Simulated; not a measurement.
Here is the system:

YbAs (rock salt, Fm-3m), a = 5.695 Å, b = 5.695 Å, c = 5.695 Å, α = 90.00°, β = 90.00°, γ = 90.00°; the cell used has 2 atoms.

This is the PBEsol-relaxed structure.

All from the unnamed program at the PBEsol level (PAW), unless another level is named. Give the electronic character.

metallic (no gap).

Predict the formation energy from the elements (no fitted shifts).

-1.17 eV/atom.

Give the density of states at the Fermi level.

1.5 states/eV per atom (mean over ±0.08 eV).

Predict the gap with spin–orbit coupling.

none (metallic).

The workflow started from an entry of the Crystallography Open Database (COD). Whether it is the stable phase at ambient conditions was not checked. The cell was relaxed with PBEsol under the symmetry of its start; whether a distortion lowers the energy is not shown. The workflow began spin-polarised and lost its moments, so all values are for a non-magnetic state with a nearly full 4f shell just below the Fermi level. Real YbAs has trivalent Yb with local 4f moments, which this state misses; the density of states at the Fermi level and the formation energy depend on that. The 4f shell is in the valence. No Hubbard U is applied. The references are the lowest solids computed at this level, not always the standard phases. Scalar-relativistic: spin–orbit coupling is off unless named, which matters more the heavier the elements.

Potentials: the later of the program's two PAW sets.
